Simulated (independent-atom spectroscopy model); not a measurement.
**Electron backscattering and penetration of NaSmSe₂**

Material: NaSmSe₂, density 5.166 g/cm³ (from a DFT-relaxed cell). Monte Carlo simulation with 6000 electron tracks, free-atom Dirac elastic cross sections and the Joy-Luo stopping power; no straggling, secondaries or channelling.

Beam tilt 60° from the normal.

```
beam (keV)  backscatter coefficient  mean exit energy / beam energy  depth holding 99 % of tracks (nm)  median deposition depth (nm)  radius holding 90 % of exits (nm)
         3                     0.52                            0.76                                 87                            21                                 53
        10                     0.55                            0.79                                550                           140                                330
        15                     0.55                            0.80                               1000                           270                                600
```

Run: 0.58 s of CPU time on 1 thread of Intel(R) Xeon(R) Processor @ 2.60GHz (shared host), peak memory 0.87 GiB.
